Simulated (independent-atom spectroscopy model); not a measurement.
Simulated: angle-resolved photoelectron peak ratio of a uniform film on a substrate, with effective attenuation lengths from TPP-2M inelastic mean free paths (nominal band gaps) corrected for elastic scattering by the single-scattering albedo, Dirac-Hartree-Slater cross sections, magic-angle geometry in the dipole approximation. Angles are from the surface normal. Film ZnO (5.26 g/cm³) on InP (4.81 g/cm³), photon energy 9251.7 eV, peaks Zn 2s (film) and In 2p3/2 (substrate).

Attenuation lengths: 10.4 nm for the film peak in the film, 7.48 nm for the substrate peak in the film and 8.48 nm in the substrate.

Task: The model is R = R∞·[1 − exp(−d/(L_f cos θ))]/exp(−d/(L_s cos θ)), with L_f and L_s the lengths of the film and substrate peaks in the film, and R∞ = 0.4327 the ratio of the two bulk signals. How thick is the film?

```
emission angle (°)  film/substrate ratio
                 0                0.0221
                10                0.0224
                20                0.0236
                30                0.0257
                40                0.0292
                45                0.0318
                50                0.0352
                55                0.0398
```

Result: d = 0.51 nm. At normal emission 1 − exp(−d/L_f) = 0.0477 and exp(−d/L_s) = 0.934, which gives R ≈ 0.0221.
